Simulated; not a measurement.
## Formation energy of fluorite-structured AcSi₂

Level of theory: DFT, PBEsol, scalar-relativistic, no spin polarisation; plane waves to 600 eV with PAW datasets, Γ-centred 8×8×8 mesh, 0.05 eV Gaussian smearing. The datasets are the program's generated set soft_2.

The cell came from substitution into a structure type; whether the compound takes it is for experiment to say.

The structure is cubic, space group Fm-3m (No. 225). Conventional cell: a = 7.059 Å, b = 7.059 Å, c = 7.059 Å, α = 90.00°, β = 90.00°, γ = 90.00°. Ac (site symmetry m-3m) is surrounded by 8 Si at 3.06 Å. Si (site symmetry -43m) is surrounded by 4 Ac at 3.06 Å. (Shells end 15 % past the nearest neighbour.)

The elements were computed in their standard states with the same datasets, cutoff and functional (metals past bismuth relaxed, though not below 94.5 % of their measured volumes, the rest of the way estimated from pressure and bulk modulus). Absolute energies hang on the potentials; compare differences alone.

Energy of the relaxed cell (3 atoms, smearing extrapolated to zero): -17100.153 eV. Elements, in eV/atom: Ac -15858.377, Si -621.493.

Question: What is the formation energy?

Answer: [-17100.153 − (1 × -15858.377 + 2 × -621.493)] / 3 = 0.40 eV/atom, or 39 kJ per mole of atoms.

The value is for 0 K, without zero-point energy. A positive value means that this structure is unstable even against the elements at this level.

The calculation's cell holds 29 valence electrons, an odd number. Without magnetic order each band takes two, so one stays part-filled and the crystal must be a metal.

Spin–orbit coupling, which matters for such heavy elements, is left out. Spin polarisation wasn't tried.

Timing: 5 of the runs behind this (PBEsol single point; inputs of 3 atoms) took 1.6 to 7.8 s of wall time each (median 1.7 s), on 4 threads (processor not recorded). Launch command: `dft run input.yaml --threads 4 --pin off --max-ram 4096MiB --backend cpu --events-out ev --progress --plain --runs-dir out`. The program was a development build.
